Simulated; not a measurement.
PdI2:
```
PdI2
1.0
    7.78760     0.00000     0.00000
    0.00000     8.20513     0.00000
    0.00000     0.00000     3.89281
Pd I
2 4
Direct
  0.00000   0.00000   0.00000
  0.50000   0.50000   0.50000
  0.33552   0.34988   0.00000
  0.66448   0.65012   0.00000
  0.83552   0.15012   0.50000
  0.16448   0.84988   0.50000
```

Relaxed with PBE. Special points in fractions of this cell's reciprocal vectors: Γ (0.000, 0.000, 0.000); X (0.500, 0.000, 0.000); S (0.500, 0.500, 0.000); Y (0.000, 0.500, 0.000); Z (0.000, 0.000, 0.500); U (0.500, 0.000, 0.500); R (0.500, 0.500, 0.500); T (0.000, 0.500, 0.500).

**Question.** List the band energies nearest the valence-band maximum at these points for DFT-PBE with PAW potentials.

**Answer.** In eV from the valence-band maximum; about four levels below and three above (degenerate sets whole), none deeper than 8.9 eV; points with the same levels are listed once.

| k | below | above |
|---|---|---|
| Γ | -0.99 -0.47 -0.39 0.00 | 1.64 1.66 3.89 |
| X | -0.43 -0.43 -0.23 -0.23 | 1.64 1.64 4.73 4.73 |
| S | -0.84 -0.84 -0.20 -0.20 | 1.64 1.64 5.09 5.09 |
| Y | -0.44 -0.44 -0.26 -0.26 | 1.65 1.65 4.81 4.81 |
| Z | -0.80 -0.80 -0.13 -0.13 | 1.18 1.18 4.19 4.19 |
| U | -0.91 -0.91 -0.17 -0.17 | 1.43 1.43 4.49 4.49 |
| R | -0.77 -0.77 -0.17 -0.17 | 1.20 1.20 4.14 4.14 |
| T | -0.91 -0.91 -0.13 -0.13 | 1.42 1.42 4.43 4.43 |

Space group Pnnm. The first step of the workflow began from a Materials Project structure, measured or hypothetical; the Crystallography Open Database copy checked does not list it. COD files the formula under space group No. 14. Whether it is the stable phase at ambient conditions was not checked. The PBE relaxation kept the symmetry of its start; its stability against distortions is not shown here. The run is not spin-polarised. A crystal of weakly bound chains computed without a dispersion correction: the cell and the soft elastic constants depend strongly on that. Scalar-relativistic: spin–orbit coupling is off unless named, which matters more the heavier the elements.

Potentials: the later of the program's two PAW sets.
